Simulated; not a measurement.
The slice is one period of a (0001) plane through atoms; its size isn't given.

Level of theory: PBE (plane waves to 420 eV, PAW, scalar-relativistic). These are valence fields of a PAW run, semicore shells included where kept as valence: close to a nucleus they are smooth pseudo fields.

```
|@@@@##==::              ::==##@@|
|%%##++--..              ..--++##|
|++==--::                  ::--==|
|::::..                      ..::|
|                                |
|                                |
|                                |
|                                |
|                                |
|            ..::::::..          |
|          ::--==++==--::        |
|        ..--++##%%##++--..      |
|        ::==##@@@@@@##==::      |
|        ::++%%@@@@@@%%++::      |
|        ::==##@@@@@@##==::      |
|        ..--++##%%##++--..      |
|          ::--==++==--::        |
|            ..::::::..          |
|                                |
|                                |
|                                |
|                                |
|                                |
|::::..                      ..::|
|++==--::                  ::--==|
|%%##++--..              ..--++##|
|@@@@##==::              ::==##@@|
|@@@@%%++::              ::++%%@@|
```
Scale: ten equal steps from -1.54 (start of ' ') to 1.32 (end of '@'), in the order ' .:-=+*#%@'. Values: log₁₀ of the valence density in e/Å³. The map has 16 points along u (two characters each, u = 0 at the left) and 28 along v (v = 0 in the bottom row). The scale is logarithmic, as a density can span decades between atoms and voids.

```
|xx@#. .+#+. .#@x|
|x@@=  .*#*.  =@@|
|%#=   -#%#-   =#|
|..   :+%%%+:   .|
|    .+#%@%#+.   |
|  .-+##%%%##+-. |
|==+***++=++***+=|
|###*+-.   .-+*##|
|%##=.       .=##|
|%#+.   ...   .+#|
|#*-   =#%#=   -*|
|#+.  =@@x@@=  .+|
|*=. .#@xxx@#. .=|
|*=  .%xxxxx%.  =|
|#+. .#@xxx@#. .+|
|#*.  =@@x@@=  .*|
|%#-   =#%#=   -#|
|%%+:   ...   :+%|
|@%#+.       .+#%|
|%%##+-.   .-+##%|
|=++***+===+***++|
|  .-+*#####*+-. |
|    .=##%##=.   |
|..   .+#%#+.   .|
|%#=   -*#*-   =#|
|x@@=  .+#+.  =@@|
|xx@#. .=*=. .#@x|
|xxx%.  =*=  .%xx|
```
Scale: ten equal steps from 0.02 (start of ' ') to 0.61 (end of '@'), in the order ' .:-=+*#%@'. Values: electron localisation function (ELF). The map has 16 points along u (one character each, u = 0 at the left) and 28 along v (v = 0 in the bottom row). Points within 0.5 Å of a nucleus are blanked (x), as the pseudised field means little there.

Which relaxed crystal do these maps come from?
(A) Na (hcp, Mg type)
(B) Cd (hcp, Mg type)
(C) Ru (hcp, Mg type)
(D) Co (hcp, Mg type)

A, Na (hcp, Mg type). Atoms on the slice: Na at (0.00, 0.00); Na at (0.50, 0.50)

All were relaxed with their symmetry unable to fall. Relaxed Co ends ferromagnetic. Ru is run without spin polarisation. The relaxed volume of Cd is well above the measured one; the method has no dispersion term. This is one of several known forms of Na; the measured ambient cells at hand have space group No. 229. Other magnetic orders were not checked, so this need not be the ground state. (This holds for the magnetic or f-shell members.)
